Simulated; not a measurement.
TaAl (L1₀ or tetragonal B2), relaxed with PBE (plane waves, PAW): a = 2.835 Å, b = 2.835 Å, c = 4.185 Å, α = 90.00°, β = 90.00°, γ = 90.00°.

| Property | Value |
|---|---|
| ΔH_f (eV/atom) | -0.22 |
| B₀ by P(V) fit (GPa) | 156 |

Task: The same phase is relaxed and computed with PBEsol in the same code. What are the cell and these values now?

Result: a = b = 2.807 Å, c = 4.155 Å, α = β = γ = 90.00°.

- ΔH_f (eV/atom): -0.22
- B₀ by P(V) fit (GPa): 165

Typed or built starts, not in the databases checked: TaAl, L1₀ or tetragonal B2. All cells were relaxed under the symmetry of their starts (and spin orders); stability against distortions was not tested throughout. Rows with no word on spin ran without spin polarisation. Scalar-relativistic: spin–orbit coupling is off unless named, which matters more the heavier the elements.

Potentials: the earlier of the program's two PAW sets. The files were generated under PBE; for other functionals the program regenerates the frozen cores, and for LDA and PBEsol the local potential too.

The program is a plane-wave DFT code.

Formation energies count from the lowest solids of the elements computed at the same level, not from gases.
